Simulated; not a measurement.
# Sb3As and its competing phases

Method: DFT PBE, scalar-relativistic, plane waves, PAW. Settings: cutoff 420 eV, Γ-centred meshes spaced at most about 0.3 Å⁻¹, and about 0.25 Å⁻¹ or finer for metals (2π included), Gaussian smearing. No spin polarisation.

The zero of energy is the elements' standard structures at the same level; no fitted shifts are applied.

These are static total energies at zero pressure. Spin–orbit coupling, which can matter for Sb, is left out. The reference form of As is held partly by dispersion forces, which this level lacks.

The competitors are the elements and 1 reference phase of this chemical system (from databases or known types: SbAs), relaxed at the same level; other known phases may be missing.

The candidate was reached from: HgPb3 type (P4/mmm).

```cif
data_structure
_symmetry_space_group_name_H-M 'P4/mmm'
_symmetry_Int_Tables_number 123
_cell_length_a 3.6598
_cell_length_b 3.6598
_cell_length_c 7.5115
_cell_angle_alpha 90.000
_cell_angle_beta 90.000
_cell_angle_gamma 90.000
_cell_volume 100.61
loop_
_atom_site_label
_atom_site_type_symbol
_atom_site_symmetry_multiplicity
_atom_site_Wyckoff_symbol
_atom_site_fract_x
_atom_site_fract_y
_atom_site_fract_z
_atom_site_occupancy
Sb1 Sb 2 h 0.50000 0.50000 0.22456 1
Sb2 Sb 1 b 0.00000 0.00000 0.50000 1
As1 As 1 a 0.00000 0.00000 0.00000 1
```

Question: Is it stable, and against what?

Answer: Not stable. Its formation energy is 0.274 eV/atom. The lowest competing mixture at this composition is this:

| phase | space group | source | share of atoms | ΔE_f (eV/atom) |
| --- | --- | --- | --- | --- |
| Sb | - | element | 0.5000 | -0.0015 |
| SbAs | R3m (No. 160) | Materials Project | 0.5000 | -0.010 |

The lowest database cell of Sb (-0.0015) lies slightly below the reference, hence the non-zero entry.

The mixture lies at -0.006 eV/atom, and the candidate lies 0.28 eV/atom above it. The candidate matches no cell in the subsets of the Crystallography Open Database and the Materials Project at hand. A phase this far over the hull is unlikely to be made.
